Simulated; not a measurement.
A: HgO (space group P3_121), a = b = 3.6308 Å, c = 8.8208 Å, α = β = 90.00°, γ = 120.00°
B: ZnS (wurtzite), a = b = 3.806 Å, c = 6.245 Å, α = β = 90.00°, γ = 120.00°
C: Ni$_{2}$Ge (space group P6_3/mmc), a = b = 3.979 Å, c = 5.036 Å, α = β = 90.00°, γ = 120.00°

Scan: energy against volume (even scaling of the relaxed cell, symmetry kept). One method and one kind of scan serve all of them; meshes and ranges differ. All were relaxed with their symmetry unable to fall. Ni2Ge is run without spin polarisation. Spin-orbit coupling is left out. This structure of HgO comes from the Materials Project and wasn't matched to a measured cell, so whether it has been observed is unchecked; the measured ambient cells at hand have space group No. 62. This structure of Ni2Ge comes from the Materials Project and wasn't matched to a measured cell, so whether it has been observed is unchecked.

**Question.** Put the candidates in order of bulk modulus at fixed cell shape (fitted), highest first, for r2SCAN (plane waves to 500 eV, PAW, scalar-relativistic).

**Answer.** C (198 GPa), B (78.2 GPa), A (35.3 GPa)

(A scan under strain: stresses follow from slopes of the energy per volume, elastic moduli from its curvatures.)
